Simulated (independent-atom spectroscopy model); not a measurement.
Line intensities are computed for a thin foil, without absorption or detector efficiency. Only a fixed set of main lines is modelled (Kα, Kβ; from Sc Lℓ, Lη, Lα, Lβ1-4,6,15, Lγ1-3; from Gd Mα and Mβ, which are rough), and Siegbahn partners within 80 eV are merged at their weighted mean. Lines under 0.5 % are left out. Conditions: 200 keV beam, spectrum up to 40 keV.

Q: Every element of the compound shows at least one peak. Which elements are present, and in what ratio?

| energy (keV) | relative intensity |
| --- | --- |
| 1.239 | 63.7 |
| 1.272 | 24.7 |
| 1.740 | 89.8 |
| 1.836 | 2.5 |
| 5.546 | 4.2 |
| 6.269 | 100.0 |
| 6.284 | 1.2 |
| 6.940 | 8.6 |
| 6.977 | 44.3 |
| 7.097 | 12.1 |
| 7.116 | 0.98 |
| 7.367 | 16.9 |
| 8.105 | 7.7 |
| 8.413 | 5.0 |

In this model the signal per atom, relative to the largest, is 1.00 for the peak at 6.269, 0.898 for the peak at 1.740.

A: TbSi. Assignments: 1.239 Tb Mα1,2, 1.272 Tb Mβ, 1.740 Si Kα1,2, 1.836 Si Kβ1,3, 5.546 Tb Lℓ, 6.269 Tb Lα1,2, 6.284 Tb Lη, 6.940 Tb Lβ4, 6.977 Tb Lβ1, 7.097 Tb Lβ3, 7.116 Tb Lβ6, 7.367 Tb Lβ2,15, 8.105 Tb Lγ1, 8.413 Tb Lγ2,3. Intensity over signal per atom gives Tb 100.0/1.00 ≈ 100, Si 89.8/0.898 ≈ 100, in the ratio 1 : 1.
